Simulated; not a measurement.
Mg2Ge (anti-fluorite) is sheared across one {100} plane: the third cell vector gains the shift, so faults repeat every 9.5 Å. The cut lies between planes 1.59 Å apart; the cell height is held.

```xyz
9
Lattice="4.5003 0.0000 0.0000 0.0000 4.5003 0.0000 2.2502 2.2502 9.5466" Properties=species:S:1:pos:R:3 pbc="T T T"
Ge     2.0627     2.0627     8.7511
Ge     2.0627     2.0627     2.3867
Ge     4.3128     4.3128     5.5689
Mg     4.3128     2.0627     0.7956
Mg     2.0627     4.3128     3.9778
Mg     4.3128     2.0627     7.1600
Mg     2.0627     4.3128     0.7956
Mg     4.3128     2.0627     3.9778
Mg     2.0627     4.3128     7.1600
```

In-plane vectors a = (4.500, 0.000) Å, b = (0.000, 4.500) Å, area 20.25 Å². The shift is s times the vector a + b (length 6.364 Å), so s = 1 restores the start. The shift is rigid: no atom relaxes. γ = [E(shift) − E(0)] / area.

The numbers are results of PBEsol (plane waves to 420 eV, PAW, scalar-relativistic), not measurements. k mesh 9×9×9 (Γ-centred), Fermi-Dirac smearing 0.05 eV. E is the zero-smearing estimate. As the smearing reaches across the gap at some points, the k mesh leaves noise in γ, roughly 0.02 J/m² as judged from a few cases. Faults lie only 9.5 Å apart, and holding the cell height and the atoms raises γ above its relaxed value. Mg2Ge was relaxed with its symmetry unable to fall. γ is measured from zero shift. The last digit holds for this mesh only.

| s | γ (J/m²) |
|---|---|
| 0.000 | 0.00 |
| 0.083 | 0.29 |
| 0.167 | 0.99 |
| 0.250 | 1.51 |
| 0.333 | 1.43 |
| 0.417 | 1.08 |
| 0.500 | 0.93 |
| 0.583 | 1.08 |
| 0.667 | 1.43 |
| 0.750 | 1.51 |
| 0.833 | 0.99 |
| 0.917 | 0.29 |

Problem. Does γ have a local minimum between the ends of the line, and at which s?

Solution. s = 0.500.

Problem. Which barrier is met on the easier way from s = 0 (or 1) to s = 0.500?

Solution. 1.51 J/m².

Problem. By a periodic cubic spline through the points, what shear stress does the steepest rise of γ from s = 0 correspond to?

Solution. 14 GPa. A slope of 1 mJ/m² per Å is 0.01 GPa.

(The slope of γ gives the shear force per area between the displaced halves; near zero shift its curvature is an elastic stiffness.)
